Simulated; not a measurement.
Here is the system:

Te₂Mo:
Space group R-3m, hexagonal axes (No. 166); a = 3.508 Å, b = 3.508 Å, c = 22.021 Å, α = 90.00°, β = 90.00°, γ = 120.00°

```csv
atom,site,symmetry,x,y,z
Mo,3a,-3m,0.0000,0.0000,0.0000
Te,6c,3m,0.0000,0.0000,0.2488
```
(The calculation used a cell of 3 atoms; values per cell refer to that cell.)

This is the PBE-relaxed structure.

All from plane-wave PAW PBE, unless another level is named. Estimate the electronic character.

metallic (no gap).

What about the formation energy from the elements (no fitted shifts)?

-0.10 eV/atom.

Give the density of states at the Fermi level.

0.25 states/eV per atom (mean over ±0.08 eV).

The cell is a constructed one: a structure type filled with these elements; neither database checked (COD, Materials Project) lists it. It is not the phase usual at ambient conditions (space group No. 194). Symmetry was held in the PBE relaxation; its stability against distortions is not shown here. The run is not spin-polarised. A crystal of weakly bound layers computed without a dispersion correction: the cell and the soft elastic constants depend strongly on that. The references are the lowest solids computed at this level, not always the standard phases. Scalar-relativistic: spin–orbit coupling is off unless named, which matters more the heavier the elements.

Potentials: the later of the program's two PAW sets.
